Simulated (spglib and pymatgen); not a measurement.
Space group Fm-3m (No. 225); a = 4.897 Å, b = 4.897 Å, c = 4.897 Å, α = 90.00°, β = 90.00°, γ = 90.00°

```tsv
atom	site	symmetry	x	y	z
Y	4a	m-3m	0.0000	0.0000	0.0000
N	4b	m-3m	0.5000	0.5000	0.5000
```

Question: Generate every atomic position in the conventional cell.

Answer: 8 atoms, in fractional coordinates:

| atom | x | y | z |
|---|---|---|---|
| Y | 0.0000 | 0.0000 | 0.0000 |
| Y | 0.0000 | 0.5000 | 0.5000 |
| Y | 0.5000 | 0.0000 | 0.5000 |
| Y | 0.5000 | 0.5000 | 0.0000 |
| N | 0.0000 | 0.0000 | 0.5000 |
| N | 0.0000 | 0.5000 | 0.0000 |
| N | 0.5000 | 0.0000 | 0.0000 |
| N | 0.5000 | 0.5000 | 0.5000 |

The structure is the DFT-relaxed one (GGA, GGA+U or r2SCAN) of Materials Project entry mp-2114. Analysis: spglib and pymatgen, 0.01 Å.
